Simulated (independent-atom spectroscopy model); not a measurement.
## X-ray reflectivity of Pd / MgF₂ / Fe / Si

Simulated: specular X-ray reflectivity by Parratt recursion with Névot-Croce roughness and Henke factors; no beam divergence or background; θ is the grazing angle of incidence, not 2θ. Photon energy 8047.8 eV; layers from the top.

| layer | density (g/cm³) | thickness (nm) | roughness of its top (nm) |
| --- | --- | --- | --- |
| Pd | 11.2 | 3.11 | 0.26 |
| MgF₂ | 2.7 | 25.6 | 0.15 |
| Fe | 6.77 | 10.2 | 0.45 |
| Si | 2.33 | substrate | 0.39 |

```tsv
θ (°)	log₁₀ R
0.08	-0.02
0.11	-0.02
0.14	-0.03
0.17	-0.04
0.2	-0.05
0.23	-0.07
0.26	-0.30
0.29	-0.12
0.32	-0.24
0.35	-1.15
0.38	-0.28
0.41	-0.43
0.44	-1.30
0.47	-0.81
0.5	-0.72
0.53	-0.94
0.56	-1.04
0.59	-1.15
0.62	-1.35
0.65	-1.16
0.68	-1.09
0.71	-1.36
0.74	-1.80
0.77	-1.49
0.8	-1.38
0.83	-1.59
0.86	-1.90
0.89	-1.86
0.92	-1.87
0.95	-2.00
0.98	-1.98
1.01	-2.01
1.04	-2.33
1.07	-2.64
1.1	-2.30
1.13	-2.22
1.16	-2.55
1.19	-3.25
1.22	-2.90
1.25	-2.75
```

The reflectivity stays below one half from 0.41° on. Away from its ends the grid shows 8 minima deeper than 0.02 in log₁₀ R, and log₁₀ R is -2.7 at 1.25°. Above the critical angle this step would barely resolve the fastest fringes.
